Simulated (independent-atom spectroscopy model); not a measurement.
Calculated: angle-resolved photoelectron peak ratio of a uniform film on a substrate, with effective attenuation lengths from TPP-2M inelastic mean free paths (nominal band gaps) corrected for elastic scattering by the single-scattering albedo, Dirac-Hartree-Slater cross sections, magic-angle geometry in the dipole approximation. Angles are from the surface normal. Film Cu (8.4 g/cm³) on GaN (6.15 g/cm³), photon energy 1253.6 eV, peaks Cu 2p3/2 (film) and Ga 3p3/2 (substrate).

Attenuation lengths: 0.517 nm for the film peak in the film, 1.42 nm for the substrate peak in the film and 1.76 nm in the substrate.

Question: The model is R = R∞·[1 − exp(−d/(L_f cos θ))]/exp(−d/(L_s cos θ)), with L_f and L_s the lengths of the film and substrate peaks in the film, and R∞ = 4.372 the ratio of the two bulk signals. How thick is the film?

| emission angle (°) | film/substrate ratio |
| --- | --- |
| 0 | 9.20 |
| 10 | 9.36 |
| 20 | 9.86 |
| 30 | 10.8 |
| 40 | 12.6 |
| 45 | 13.9 |
| 50 | 15.9 |
| 55 | 18.8 |

Answer: d = 1.2 nm. At normal emission 1 − exp(−d/L_f) = 0.902 and exp(−d/L_s) = 0.429, which gives R ≈ 9.20.
